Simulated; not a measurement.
Data:

NbN:
```
NbN
1.0
    2.95795     0.00000     0.00000
   -1.47898     2.56166     0.00000
    0.00000     0.00000    11.19000
Nb N
4 4
Direct
  0.66667   0.33333   0.87812
  0.33333   0.66667   0.12188
  0.33333   0.66667   0.37812
  0.66667   0.33333   0.62188
  0.00000   0.00000   0.00000
  0.00000   0.00000   0.50000
  0.66667   0.33333   0.25000
  0.33333   0.66667   0.75000
```

This is the PBEsol-relaxed structure.

**Question.** All from plane-wave PAW PBEsol, unless another level is named. Predict the electronic character.

**Answer.** metallic (no gap).

**Question.** Next, the formation energy from the elements (no fitted shifts)?

**Answer.** -1.14 eV/atom.

**Question.** Predict the density of states at the Fermi level.

**Answer.** 0.57 states/eV per atom (mean over ±0.08 eV).

**Question.** And the gap with spin–orbit coupling?

**Answer.** none (metallic).

Space group P6_3/mmc. The first step of the workflow began from a Materials Project structure, measured or hypothetical; the Crystallography Open Database files this formula in space group No. 194, but the cells were not matched. It is not the phase usual at ambient conditions (space group No. 225). The cell was relaxed with PBEsol under the symmetry of its start; its stability against distortions is not shown here. The run is not spin-polarised. The references are the lowest solids computed at this level, not always the standard phases (solids in place of the gases). Scalar-relativistic: spin–orbit coupling is off unless named, which matters more the heavier the elements.

Potentials: the later of the program's two PAW sets.
